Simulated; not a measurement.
ZrGe2P4:
```xyz
7
Lattice="3.7123 0.0000 0.0000 -1.8562 3.2150 0.0000 0.0000 0.0000 46.0000" Properties=species:S:1:pos:R:3 pbc="T T F"
P      0.0000     2.1433    18.1460
Ge     1.8562     1.0717    19.1745
P      1.8562     1.0717    21.4874
Zr     0.0000     0.0000    23.0000
P      0.0000     2.1433    24.5126
Ge     0.0000     2.1433    26.8255
P      1.8562     1.0717    27.8540
```
The layer is periodic in x and y and isolated along z.

In-plane strain on the PBE-relaxed layer, atoms relaxed; PBE in a plane-wave PAW code. Strained cells keep their symmetry and size, so buckling under compression is not allowed; words on stability below refer to the unstrained layer.

```csv
strain x / y (%),ΔE (meV/atom),tension xx (N/m),tension yy (N/m),thickness (Å),work function (eV)
-4 / -4,32.7,-8.15,-8.15,9.95,4.86
-2 / -2,8.0,-3.88,-3.88,9.82,4.94
-1 / 0,(withheld),(withheld),(withheld),(withheld),(withheld)
0 / 0,0.0,0.00,0.00,9.71,5.01
1 / 0,0.8,1.45,0.38,9.68,5.03
2 / 2,(withheld),(withheld),(withheld),(withheld),(withheld)
4 / 4,29.9,6.47,6.47,9.51,5.10
```

**Question.** Fill in the missing entries.

**Answer.** 
- -1 / 0, ΔE (meV/atom): 0.8
- -1 / 0, tension xx (N/m): -1.45
- -1 / 0, tension yy (N/m): -0.41
- -1 / 0, thickness (Å): 9.74
- -1 / 0, work function (eV): 5.00
- 2 / 2, ΔE (meV/atom): 7.8
- 2 / 2, tension xx (N/m): 3.52
- 2 / 2, tension yy (N/m): 3.52
- 2 / 2, thickness (Å): 9.61
- 2 / 2, work function (eV): 5.06

Space group P-3m1 (MA2Z4 (octahedral core, outer Z over the far inner Z)-type). The layer was typed in or built on a layer type; whether it exists free-standing was not checked. The PBE relaxation kept the symmetry of its start; its stability against distortions is not shown here. No spin polarisation was allowed.

Potentials: the later of the program's two PAW sets.
